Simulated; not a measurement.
Input file for the program:

Input:
```yaml
crystal:
  lattice:
    - [3.4391911962, 0.0, 0.0]
    - [-1.7195955981, 2.9784269444, 0.0]
    - [0.0, 0.0, 5.6666427066]
  atoms:
    - { symbol: Be, position: [0.3333333333, 0.6666666667, 0.9995697336] }
    - { symbol: S, position: [0.6666666667, 0.3333333333, 0.1254302664] }
    - { symbol: Be, position: [0.6666666667, 0.3333333333, 0.4995697336] }
    - { symbol: S, position: [0.3333333333, 0.6666666667, 0.6254302664] }
kpoints:
  mp_grid: { grid: [9, 9, 5] }
basis: { xc_grid: 2 }
hamiltonian:
  xc: pbe
  pseudopotentials: { paw: { folder: ./paw }, kind: paw }
scf:
  occupations: { method: gaussian, width: 0.01 }
relax:
  f_tol: 0.01
  max_steps: 60
  cell: { stress_tol: 0.015 }
output: { eigenvalues: true }
```

Output (shortened):

```
Pseudopotential: Be, paw, valence charge 2
Pseudopotential: S, paw, valence charge 6
Functional definition: PBE
Crystal: 4 atoms, lattice volume = 58.046 Å³
Basis set: ecut = 420 eV, 1123 PW (Γ), exchange–correlation on 48×48×80 points (8 copies of the dense FFT grid, shifted against one another)
Bands: 12, of which v1, the nominal top of the filled ones, is band 8 counted from 1 (7 counted from 0)
Symmetry: 12 space group operations
Space group: P63mc (ITA 186), of the structure as read, at distance tolerance 3.9e-5 Å
k-points: 36 of 405 (time reversal used)
SCF iter   1: F=—  HF=-1994.169114 eV  |F-HF|=—  |Δ(HF+E_count)|=         —  Δρ=4.25e-2  dr2=1.01e0  ethr=3.10e-3  ⟨swp⟩=7.6  Hψ=3500  notcnv=0
preconditioner: auto → none
SCF iter   2: F=—  HF=-1993.931051 eV  |F-HF|=—  |Δ(HF+E_count)|=   2.38e-1  Δρ=1.89e-2  dr2=1.66e-1  ethr=3.10e-3  ⟨swp⟩=3.0  Hψ=1138  notcnv=0
SCF iter   3: F=—  HF=-1993.908592 eV  |F-HF|=—  |Δ(HF+E_count)|=   2.25e-2  Δρ=3.50e-3  dr2=1.06e-2  ethr=1.04e-3  ⟨swp⟩=3.0  Hψ=833  notcnv=0
SCF iter   4: F=—  HF=-1993.906129 eV  |F-HF|=—  |Δ(HF+E_count)|=   2.46e-3  Δρ=9.90e-4  dr2=4.04e-4  ethr=6.65e-5  ⟨swp⟩=2.0  Hψ=798  notcnv=0
SCF iter   5: F=—  HF=-1993.906372 eV  |F-HF|=—  |Δ(HF+E_count)|=   2.42e-4  Δρ=1.92e-4  dr2=2.44e-5  ethr=2.53e-6  ⟨swp⟩=2.0  Hψ=860  notcnv=0
SCF iter   6: F=—  HF=-1993.906358 eV  |F-HF|=—  |Δ(HF+E_count)|=   1.33e-5  Δρ=2.43e-5  dr2=4.05e-7  ethr=1.52e-7  ⟨swp⟩=2.4  Hψ=747  notcnv=0
SCF iter   7: F=-1993.906358 eV  HF=-1993.906358 eV  |F-HF|=3.64e-11  |Δ(HF+E_count)|=   5.28e-8  Δρ=4.10e-6  dr2=8.02e-9  ethr=6.25e-10  ⟨swp⟩=6.3  Hψ=2355  notcnv=0
SCF 1 converged in 7 iterations: F = -1993.906358 eV  dr2 = 8.02e-9
relax step   1: F+E_penalty+E_count = -1993.90635833 eV  Δ(F+E_penalty+E_count) = +0.000e0 eV  max|allowed force component| = 7.290e-4 eV/Å  Δτ_max = 0.0000 Å  P = +0.002 GPa  Ω = 58.046 Å³  (7 SCF iters, dr2 threshold 1.00e-7 eV, accepted)
Crystal: 4 atoms, lattice volume = 58.046 Å³
iter 1 solved again at ethr=5.08e-6 eV; its pass at ethr=3.10e-3 eV (dr2=8.13e-4 eV) is discarded
SCF iter   1: F=—  HF=-1993.906361 eV  |F-HF|=—  |Δ(HF+E_count)|=         —  Δρ=7.96e-6  dr2=2.55e-8  ethr=5.08e-6  ⟨swp⟩=3.0  Hψ=4709  notcnv=0
preconditioner: auto → none
SCF iter   2: F=—  HF=-1993.906358 eV  |F-HF|=—  |Δ(HF+E_count)|=   2.70e-6  Δρ=4.02e-6  dr2=5.85e-9  ethr=1.59e-10  ⟨swp⟩=4.1  Hψ=1197  notcnv=0
SCF iter   3: F=—  HF=-1993.906358 eV  |F-HF|=—  |Δ(HF+E_count)|=  2.60e-10  Δρ=2.43e-6  dr2=1.52e-9  ethr=3.65e-11  ⟨swp⟩=2.0  Hψ=645  notcnv=0
SCF iter   4: F=—  HF=-1993.906358 eV  |F-HF|=—  |Δ(HF+E_count)|=   1.31e-9  Δρ=8.66e-7  dr2=2.08e-10  ethr=9.51e-12  ⟨swp⟩=2.1  Hψ=696  notcnv=0
SCF iter   5: F=—  HF=-1993.906358 eV  |F-HF|=—  |Δ(HF+E_count)|=  2.50e-12  Δρ=4.69e-7  dr2=6.57e-11  ethr=1.30e-12  ⟨swp⟩=1.0  Hψ=432  notcnv=0
SCF iter   6: F=—  HF=-1993.906358 eV  |F-HF|=—  |Δ(HF+E_count)|=  4.55e-13  Δρ=2.01e-7  dr2=1.06e-11  ethr=1.00e-12  ⟨swp⟩=1.0  Hψ=432  notcnv=0
SCF iter   7: F=-1993.906358 eV  HF=-1993.906358 eV  |F-HF|=4.55e-13  |Δ(HF+E_count)|=  1.14e-12  Δρ=7.44e-8  dr2=1.59e-12  ethr=1.00e-12  ⟨swp⟩=5.9  Hψ=1825  notcnv=0
SCF 2 converged in 7 iterations: F = -1993.906358 eV  dr2 = 1.59e-12
relax step   2: F+E_penalty+E_count = -1993.90635834 eV  Δ(F+E_penalty+E_count) = -3.290e-9 eV  max|allowed force component| = 7.332e-4 eV/Å  Δτ_max = 0.0000 Å  P = +0.002 GPa  Ω = 58.046 Å³  stress off target by 3.88e-3 GPa  SCF on the basis re-selected at …
basis re-selected at this cell: Δ(F+E_penalty+E_count) = -3.290e-9 eV, ΔP =  0.000 GPa vs the last step
the relaxation is at rest under the 12 symmetry operations that the run kept from its start: a minimum is not shown …
SCF converged after 7 iterations
Free energy (F): -1993.906358 eV
Harris-Foulkes:  -1993.906358 eV  (|F-HF|=4.55e-13)
Internal energy: -1993.906358 eV  (E = F + TS)
E sigma→0 (E₀):  -1993.906358 eV
Fermi energy:    7.082916 eV
--- Per-component energies (eV) ---
  E_band       = 0.771941
  E_kinetic    = 253.999950
  E_local      = -245.243349  (includes V_loc(G=0)·N_el)
  E_nonlocal   = 76.088782
  E_hartree    = 72.875158
  E_xc         = -219.248252
  E_vxc        = -207.617239  (∫ρ·V_xc dr)
  E_paw        = -1334.756188  (= ΣΔE_a)
  E_vpaw       = -22.206511  (= ΣTr[D̂ρ^β])
  E_aug_tail   = -0.000001  (compensation charges beyond the density's cutoff)
  E_ewald      = -597.622458
  E_smearing   =  0.000000  (= −TS)
  E_closure    = 0.000000  (closes the sum)
  Σ components = -1993.906358   (vs F -1993.906358, Δ=0.00e0)
  [band-id]    e_kinetic+e_local+e_nonlocal+2·e_hartree+e_vxc+e_vpaw+e_augmentation_tail = 0.771947   (vs E_band 0.771941, Δ=6.30e-6)
--- Forces (eV/Å), atoms counted from 1 ---
  atom   1  Be     0.00000000     0.00000000    -0.00073387
  atom   2  S      0.00000000     0.00000000     0.00073255
  atom   3  Be     0.00000000     0.00000000    -0.00073387
  atom   4  S      0.00000000     0.00000000     0.00073255
  max |Σ_I F_I| component: 2.64e-6 eV/Å
--- Stress (GPa, compression-positive) ---
        0.000676       0.000000       0.000000
        0.000000       0.000676       0.000000
        0.000000       0.000000       0.003884
  P = ⅓ Tr σ = 0.0017 GPa (0.017 kbar)
--- Band table (eV; the first three rows and the last of 36) ---
  k-point 0: bands = ["-8.4430", "-6.8972", "-0.5596", "4.1047", "4.1047", "5.0799", "5.2291", "5.2291", "10.3106", "10.6785", "10.6785", "10.7282"]
  k-point 1: bands = ["-8.3328", "-7.1039", "-0.0989", "4.1953", "4.1953", "4.2862", "5.1002", "5.1002", "10.3648", "10.8048", "10.8048", "10.9408"]
  k-point 2: bands = ["-8.0184", "-7.5609", "1.0977", "2.6922", "4.4461", "4.4461", "4.7888", "4.7888", "10.5218", "10.7524", "11.1761", "11.1761"]
  k-point 35: bands = ["-6.4434", "-6.4434", "0.4408", "0.4408", "0.9250", "1.4867", "3.5368", "3.5368", "10.8351", "10.8351", "10.9862", "12.8737"]
--- Relaxed structure (1 steps of the walk, 1 accepted, 1 SCFs on fresh bases) ---
  F+E_penalty+E_count = -1993.90635834 eV   max|allowed force component| = 7.332e-4 eV/Å   (the final SCF, on the basis selected at the relaxed cell)
  cell:  # Å, volume = 58.0456 Å³
    - [3.4391911962109747, 0.0, 0.0]
    - [-1.7195955981054873, 2.978426944390496, 0.0]
    - [0.0, 0.0, 5.6666427066]
  atoms:
    - { symbol: Be, position: [0.33333333333333337, 0.6666666666666667, 0.9995697336000001] }
    - { symbol: S, position: [0.6666666666666667, 0.33333333333333337, 0.1254302664] }
    - { symbol: Be, position: [0.6666666666666667, 0.33333333333333337, 0.4995697336] }
    - { symbol: S, position: [0.33333333333333337, 0.6666666666666667, 0.6254302664] }
```

Cost: very roughly 4 core-seconds on shared cores.

Space group P6_3mc (wurtzite). The start of the workflow was typed in or built on a structure type; neither database checked (COD, Materials Project) lists it. COD files the formula under space group No. 216, so this cell is another polymorph or a model. Its standing as an ambient phase is unchecked. The PBE relaxation kept the symmetry of its start; whether a distortion lowers the energy is not shown.

Potentials: the earlier of the program's two PAW sets.

The program is a plane-wave DFT code.
